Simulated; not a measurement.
Polymorphs of GaBi, each relaxed with plane-wave PAW PBEsol:

A: rock salt (Fm-3m)
a = b = c = 5.886 Å, α = β = γ = 90.00°

| atom | site | symmetry | x | y | z |
|---|---|---|---|---|---|
| Ga | 4a | m-3m | 0.0000 | 0.0000 | 0.0000 |
| Bi | 4b | m-3m | 0.5000 | 0.5000 | 0.5000 |

B: zinc blende (F-43m)
a = b = c = 6.3328 Å, α = β = γ = 90.00°

| atom | site | symmetry | x | y | z |
|---|---|---|---|---|---|
| Ga | 4c | -43m | 0.2500 | 0.2500 | 0.2500 |
| Bi | 4a | -43m | 0.0000 | 0.0000 | 0.0000 |

Task: Put the candidates in order of energy per atom at 0 K, lowest first, for PBEsol.

Result: B (+0 meV/atom), A (+52 meV/atom)

Constructed cells (a structure type filled with these elements, in neither database checked): A. Standing as an ambient phase not checked: B. Perhaps ordered models of mixed-site phases: B. All cells were relaxed under the symmetry of their starts (and spin orders); stability against distortions was not tested throughout. Spin–orbit coupling is left out wherever it is not named.

Energies hold the estimated change up to a 700 eV cutoff; steps of a few meV lie near the error of the meshes.

Potentials: the later of the program's two PAW sets.
